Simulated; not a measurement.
Mg2H6Os in space group Fm-3m (No. 225; Mg on 8c, H on 24e, Os on 4a) under volume change, r²SCAN (plane waves, PAW), shape and atoms relaxed at each volume.

| V (Å³/atom) | E − E(relaxed) (meV/atom) | P (GPa) | gap on the k-mesh (eV) |
|---|---|---|---|
| 7.413 | 20.1 | 9.50 | 3.97 |
| 7.657 | 8.5 | 5.84 | 3.92 |
| 7.901 | 2.0 | 2.73 | 3.88 |
| 8.146 | 0.0 | -0.01 | 3.84 |
| 8.390 | 1.8 | -2.31 | 3.80 |
| 8.635 | 7.0 | -4.35 | 3.75 |
| 8.879 | 15.0 | -6.08 | 3.71 |

What does a third-order Birch–Murnaghan fit give for V₀, B₀ and B′?

V₀ = 8.15 Å³/atom, B₀ = 83.6 GPa, B′ = 3.9.

How does the gap respond to pressure near equilibrium?

dE_g/d ln V ≈ -1.4 eV, so dE_g/dP = −(dE_g/d ln V)/B₀ ≈ 17 meV/GPa (for the gap sampled on this mesh).

The workflow started from a Materials Project entry (that database holds measured and hypothetical structures alike); the Crystallography Open Database copy checked does not list it. The cell was relaxed with r²SCAN under the symmetry of its start. The phonon run at this level gives imaginary modes at Γ. Mg2OsH6 is known as a cubic hydride of the K2PtCl6 type, so these modes may be numerical and don't show that the real phase is unstable. The run is not spin-polarised. Scalar-relativistic: spin–orbit coupling is off unless named, which matters more the heavier the elements.

Potentials: the later of the program's two PAW sets.
